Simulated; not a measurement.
Phonons of hypothetical La (diamond) at Γ, L = (0.5, 0.0, 0.0), X = (0.5, 0.5, 0.0).

hypothetical La (diamond)

```yaml
crystal:
  lattice:
    - [0.00000, 3.33976, 3.33976]
    - [3.33976, 0.00000, 3.33976]
    - [3.33976, 3.33976, 0.00000]
  atoms:
    - { symbol: La, position: [0.75000, 0.75000, 0.75000] }
    - { symbol: La, position: [0.50000, 0.50000, 0.50000] }
```

Calculation: PBE (plane waves to 420 eV, PAW, scalar-relativistic). DFPT wavenumbers on a 12×12×12 k mesh, in cm⁻¹ and rounded to 5; i marks imaginary ones, q is in fractions of the reciprocal vectors of the cell shown, and the three acoustic modes at Γ are left out. La is run without spin polarisation. La was placed on the diamond prototype; in this space group it isn't among the measured cells at hand, so it is a hypothetical phase, unless it forms under other conditions; the measured ambient cells at hand have space group No. 194 or 225. La was relaxed with its symmetry unable to fall. Where atoms approach within three quarters of the sum of covalent radii the PAW spheres overlap much, and the results are unchecked.

```csv
q,wavenumbers (cm⁻¹)
Γ,175 (×3)
"L = (0.5, 0.0, 0.0)","45i (×2), 60, 110, 145 (×2)"
"X = (0.5, 0.5, 0.0)","60i (×2), 95 (×2), 130 (×2)"
```

The structure is unstable at this level: the lowest mode is 60i cm⁻¹ at X = (0.5, 0.5, 0.0).

Highest mode: 175 cm⁻¹ at Γ.
